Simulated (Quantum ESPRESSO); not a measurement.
```cif
data_CdSe2Zn
_chemical_formula_sum 'Zn1 Se2 Cd1'
_space_group_name_H-M_alt 'P3m1'
_space_group_IT_number 156
_space_group_name_Hall 'P 3 -2"'
_cell_length_a 4.12460
_cell_length_b 4.12460
_cell_length_c 6.82664
_cell_angle_alpha 90.000
_cell_angle_beta 90.000
_cell_angle_gamma 120.000
loop_
_atom_site_label
_atom_site_type_symbol
_atom_site_symmetry_multiplicity
_atom_site_Wyckoff_symbol
_atom_site_fract_x
_atom_site_fract_y
_atom_site_fract_z
_atom_site_occupancy
Zn1 Zn 1 a 0.00000 0.00000 0.00121 1
Se1 Se 1 c 0.66667 0.33333 0.10912 1
Se2 Se 1 a 0.00000 0.00000 0.64427 1
Cd1 Cd 1 c 0.66667 0.33333 0.49341 1
```

Cell and atoms were relaxed with PBEsol from Materials Project entry mp-1215451, within its symmetry.

Task: What does PBE (pw.x of Quantum ESPRESSO, ONCV potentials, scalar-relativistic) give for the electronic structure near the Fermi level?

Result: The PBE gap is direct, 0.78 eV at Γ. Spin-orbit splittings are left out.

The structure is a Materials Project entry; no match was found in the copy of COD used, and its stability was not checked.
